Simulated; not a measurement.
# AcPd₃ in the AuCu3-type structure

Method: PBEsol, scalar-relativistic; no spin polarisation; PAW, 600 eV, Γ-centred 8×8×8 mesh, 0.05 eV Gaussian smearing; PAW files: the program's generated set soft_2.

```cif
data_structure
_symmetry_space_group_name_H-M 'Pm-3m'
_symmetry_Int_Tables_number 221
_cell_length_a 4.3314
_cell_length_b 4.3314
_cell_length_c 4.3314
_cell_angle_alpha 90.000
_cell_angle_beta 90.000
_cell_angle_gamma 90.000
_cell_volume 81.26
loop_
_atom_site_label
_atom_site_type_symbol
_atom_site_symmetry_multiplicity
_atom_site_Wyckoff_symbol
_atom_site_fract_x
_atom_site_fract_y
_atom_site_fract_z
_atom_site_occupancy
Ac1 Ac 1 a 0.00000 0.00000 0.00000 1
Pd1 Pd 3 c 0.00000 0.50000 0.50000 1
```

The structure was built from a prototype; whether the compound forms in it isn't claimed.

The pressure at this geometry is -7.1 GPa.

Task: Which orbitals carry the states at the Fermi level, and how many states are there?

Result: Within 0.1 eV of it: Ac 6d 42 %, Ac 7s 23 %, Pd 4d 23 % (shares among the projected shells; no valence p shell of Ac is among them; no valence p shell of Pd is among them). The density of states at the Fermi level is about 1 states/eV per cell, averaged over 0.3 eV.

Density of states (tetrahedra, averaged over 0.4 eV; states/eV per cell of 4 atoms; energy in eV from the Fermi level; projections on Löwdin-orthogonalised atomic orbitals, summed over sites):

```
    E  total  Pd 4d  Ac 6d  Ac 5f  Ac 7s  Ac 6p
-5.25    0.1    0.0    0.0    0.0    0.1    0.0
-4.85    0.2    0.0    0.0    0.0    0.2    0.0
-4.45    0.4    0.1    0.0    0.0    0.3    0.0
-4.05    2.0    1.1    0.4    0.0    0.4    0.0
-3.65    7.0    4.9    1.2    0.1    0.5    0.0
-3.25   11.4    9.5    1.1    0.2    0.3    0.1
-2.85   10.2    9.0    0.6    0.2    0.2    0.1
-2.45    5.8    5.1    0.4    0.1    0.0    0.0
-2.05   14.5   13.4    0.6    0.2    0.1    0.2
-1.65   13.3   11.9    0.7    0.3    0.1    0.2
-1.25    8.9    7.7    0.5    0.2    0.1    0.1
-0.85    4.9    4.3    0.2    0.1    0.1    0.0
-0.45    3.2    2.2    0.5    0.1    0.3    0.0
-0.05    1.1    0.2    0.4    0.1    0.2    0.0
 0.35    0.8    0.1    0.3    0.1    0.2    0.0
 0.75    0.5    0.1    0.2    0.1    0.1    0.0
 1.15    0.3    0.0    0.1    0.0    0.1    0.0
 1.55    0.3    0.0    0.1    0.0    0.0    0.0
 1.95    4.0    0.9    1.6    0.3    0.0    0.0
 2.35    4.0    0.7    2.1    0.3    0.1    0.0
 2.75    4.2    0.6    2.6    0.2    0.1    0.0
 3.15    3.7    0.4    2.0    0.4    0.1    0.0
 3.55    2.2    0.2    1.2    0.3    0.0    0.0
 3.95    1.0    0.1    0.5    0.2    0.0    0.0
 4.35    1.0    0.1    0.4    0.4    0.0    0.0
 4.75    1.2    0.1    0.2    0.7    0.0    0.0
 5.15    3.7    0.2    0.5    2.4    0.1    0.0
 5.55    4.9    0.2    0.6    3.2    0.2    0.0
 5.95    4.4    0.1    0.5    3.1    0.2    0.0
```

With 75 valence electrons in the calculation's cell and no magnetic order, the bands, two electrons each, can't all be full or empty: band theory demands a metal. (Only strong correlation, outside this picture, could make a Mott insulator of it.)

No spin–orbit coupling, a notable omission for heavy elements.

Time and hardware: the PBEsol single point behind this (4 atoms in its input) took 33 s on 4 threads (processor not recorded). The program was a development build.
